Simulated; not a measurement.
A starting guess for ScAl$_{3}$:

```yaml
crystal:
  lattice:
    - [4.06644, 0.00000, 0.00000]
    - [0.00000, 4.06644, 0.00000]
    - [0.00000, 0.00000, 4.06644]
  atoms:
    - { symbol: Al, position: [0.00000, 0.50000, 0.50000] }
    - { symbol: Al, position: [0.50000, 0.50000, 0.00000] }
    - { symbol: Al, position: [0.50000, 0.00000, 0.50000] }
    - { symbol: Sc, position: [0.00000, 0.00000, 0.00000] }
```

What pressure does plane-wave PAW PBEsol find here?

0.4 GPa.

Cell and atoms are relaxed under the start's symmetry. What changes?

The volume grows by 0.4 % and the energy changes by 0 meV/atom; space group Pm-3m. Structure at the end of this first relaxation, on a coarse k-mesh:
```yaml
crystal:
  lattice:
    - [4.07181, 0.00000, 0.00000]
    - [0.00000, 4.07181, 0.00000]
    - [0.00000, 0.00000, 4.07181]
  atoms:
    - { symbol: Al, position: [0.00000, 0.50000, 0.50000] }
    - { symbol: Al, position: [0.50000, 0.50000, 0.00000] }
    - { symbol: Al, position: [0.50000, 0.00000, 0.50000] }
    - { symbol: Sc, position: [0.00000, 0.00000, 0.00000] }
```

The PBEsol relaxation kept the symmetry of its start. No spin polarisation was allowed.

Potentials: the later of the program's two PAW sets.
